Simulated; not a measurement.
Zn2GeO4 (spinel, space group No. 227) under volume change, PBE (plane waves, PAW), shape and atoms relaxed at each volume.

```
V (Å³/atom)  E − E(relaxed) (meV/atom)     P (GPa)  gap on the k-mesh (eV)
-----------  -------------------------  ----------  ----------------------
9.796                             54.4       19.63                    1.86
10.119                      (withheld)  (withheld)              (withheld)
10.442                             5.3        5.48                    1.47
10.765                             0.0        0.01                    1.29
11.088                      (withheld)  (withheld)              (withheld)
11.411                            18.1       -8.50                    0.95
11.734                            38.6      -11.77                    0.80
```

Complete the blanks.


- 11.088, E − E(relaxed) (meV/atom): 4.7
- 11.088, P (GPa): -4.61
- 11.088, gap on the k-mesh (eV): 1.12
- 10.119, E − E(relaxed) (meV/atom): 22.8
- 10.119, P (GPa): 11.96
- 10.119, gap on the k-mesh (eV): 1.66

What does a third-order Birch–Murnaghan fit give for V₀, B₀ and B′?

V₀ = 10.77 Å³/atom, B₀ = 167 GPa, B′ = 4.6.

How does the gap respond to pressure near equilibrium?

dE_g/d ln V ≈ -5.9 eV, so dE_g/dP = −(dE_g/d ln V)/B₀ ≈ 35 meV/GPa (for the gap sampled on this mesh).

Space group Fd-3m (spinel). The cell is a constructed one: a structure type filled with these elements; neither database checked (COD, Materials Project) lists it. COD files the formula under space group No. 95, 148. Whether it is the stable phase at ambient conditions was not checked. The cell was relaxed with PBE under the symmetry of its start; its stability against distortions is not shown here. Spin–orbit coupling is left out wherever it is not named.

Potentials: the earlier of the program's two PAW sets.
